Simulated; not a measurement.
Clean, relaxed (100) slab of GaSb (F-43m (No. 216)), 6 planes, outer planes Ga (top) and Sb (bottom):

```xyz
6
Lattice="4.3213 0.0000 0.0000 0.0000 4.3213 0.0000 0.0000 0.0000 24.6390" Properties=species:S:1:pos:R:3 pbc="T T T"
Sb    0.0000    2.1606    8.5000
Ga    2.1606    2.1606   10.0278
Sb    2.1606    0.0000   11.5556
Ga    0.0000    0.0000   13.0661
Sb    0.0000    2.1606   14.6155
Ga    2.1606    2.1606   16.2362
```

These are results of DFT PBEsol, scalar-relativistic, plane waves, PAW, not measurements. Settings: cutoff 420 eV, Γ-centred mesh 7×7×1 on the computed 6-atom cell, Gaussian smearing of 0.10 eV; no spin polarisation. The cell repeats along c with a dipole correction in the vacuum.

Each adsorbate, one a 1×1 cell of 18.7 Å², is relaxed from two or three sites of the top face, and its lowest end is kept. 

Task: Order the adsorbates from strongest to weakest binding.
A. Ga
B. Al
C. CO

Result: B (-3.17 eV), A (-3.00 eV), C (-0.90 eV).

```tsv
adsorbate	lowest E_ads (eV)	bonded neighbours	height (Å)	Δp (e·Å)
Al	-3.17	2	0.93	+0.102
Ga	-3.00	2	0.85	+0.101
CO	-0.90	2	1.15	-0.071
```

Cost: 11 of the runs behind this took 30 s to 11 min of wall time each (median 3 min), on 1 to 4 threads of various Arm Neoverse and Intel Xeon processors (where recorded). Some hosts were shared with other jobs. The program was a development build.
